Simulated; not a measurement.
SiSe2 (SiS2 type, space group Ibam)

```xyz
6
Lattice="-3.1507 4.6508 2.9278 3.1507 -4.6508 2.9278 3.1507 4.6508 -2.9278" Properties=species:S:1:pos:R:3 pbc="T T T"
Se     1.8579     3.4575     2.9278
Se     1.2928    -1.1933     2.9278
Se     1.8579     5.8441     0.0000
Se     1.2928     1.1933     0.0000
Si     0.0000     0.0000     4.3917
Si     0.0000     0.0000     1.4639
```

In this cell atom 2 (Se, nearest neighbour Si at 2.289 Å; its periodic images, the nearest about 5.9 Å away, move with it) is moved by s towards the nearest neighbour, unit vector (-0.565, 0.521, -0.640); all other atoms and the cell stay fixed.

These are PBEsol (plane waves to 420 eV, PAW, scalar-relativistic) values and carry that method's errors. k mesh 6×6×6 (Γ-centred), Fermi-Dirac smearing 0.05 eV. F∥ is the force on the atom along that direction. SiSe2 was relaxed with its symmetry unable to fall.

```json
[
 {"s (Å)": "-0.230", "F∥ (eV/Å)": "1.946"},
 {"s (Å)": "-0.184", "F∥ (eV/Å)": "1.678"},
 {"s (Å)": "-0.138", "F∥ (eV/Å)": "1.359"},
 {"s (Å)": "-0.092", "F∥ (eV/Å)": "0.980"},
 {"s (Å)": "-0.046", "F∥ (eV/Å)": "0.531"},
 {"s (Å)": "0.000", "F∥ (eV/Å)": "-0.001"},
 {"s (Å)": "0.046", "F∥ (eV/Å)": "-0.630"},
 {"s (Å)": "0.092", "F∥ (eV/Å)": "-1.374"},
 {"s (Å)": "0.138", "F∥ (eV/Å)": "-2.253"},
 {"s (Å)": "0.184", "F∥ (eV/Å)": "-3.292"},
 {"s (Å)": "0.230", "F∥ (eV/Å)": "-4.520"}
]
```

**Question.** What is the force constant k = d²E/ds² of this move at s = 0?

**Answer.** 12.6 eV/Å². The forces along the line at the two nearest points give (0.531 − (-0.630)) / (2·0.046) = 12.62 eV/Å²; the next pair corrects for the finite step.

(For displaced atoms, the force is minus the slope of the energy, and its curvature is a force constant, which sets phonon frequencies.)
